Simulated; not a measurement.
Li:
```xyz
2
Lattice="2.9909 0.0000 0.0000 -1.4955 2.5902 0.0000 0.0000 0.0000 4.8951" Properties=species:S:1:pos:R:3 pbc="T T T"
Li     0.0000     1.7268     1.2238
Li     1.4955     0.8634     3.6713
```

Relaxed with LDA (plane waves, PAW). Indices refer to the conventional cell of P6_3/mmc, a = b = 2.991 Å, c = 4.895 Å, α = β = 90.00°, γ = 120.00°.

Simulate the powder diffraction pattern (Mo Kα, λ = 0.71073 Å; lines above 1 %) up to 2θ = 45°.

Simulated powder pattern, Mo Kα, λ = 0.71073 Å (kinematic, ideal powder, no thermal factors, no anomalous dispersion; the 30 strongest lines at most, above 1 %, up to 2θ = 45°):

```
2θ (°)  d (Å)  I/Imax (%)         hkl
------  -----  ----------  ----------
15.77   2.590          23  (1 0 -1 0)
16.70   2.448          27      (0002)
17.86   2.289         100  (1 0 -1 1)
23.05   1.779          17  (1 0 -1 2)
27.49   1.495          19  (1 1 -2 0)
29.83   1.381          22  (1 0 -1 3)
31.85   1.295         2.9  (2 0 -2 0)
32.34   1.276          22  (1 1 -2 2)
32.98   1.252          16  (2 0 -2 1)
33.76   1.224         3.2      (0004)
36.17   1.145         3.6  (2 0 -2 2)
37.47   1.106         3.2  (1 0 -1 4)
41.01   1.014         6.5  (2 0 -2 3)
42.57   0.979         1.9  (2 1 -3 0)
43.45   0.960          10  (2 1 -3 1)
44.08   0.947         6.4  (1 1 -2 4)
```

The workflow started from a Materials Project entry (that database holds measured and hypothetical structures alike); the Crystallography Open Database files this formula in space group No. 194, but the cells were not matched. It is not the phase usual at ambient conditions (space group No. 229). The cell was relaxed with LDA under the symmetry of its start; its stability against distortions is not shown here. Axis ratios of metals converge slowly with the k-mesh, so a and c are less sure than the volume.

Potentials: the earlier of the program's two PAW sets. The files were generated under PBE; for other functionals the program regenerates the frozen cores, and for LDA and PBEsol the local potential too.
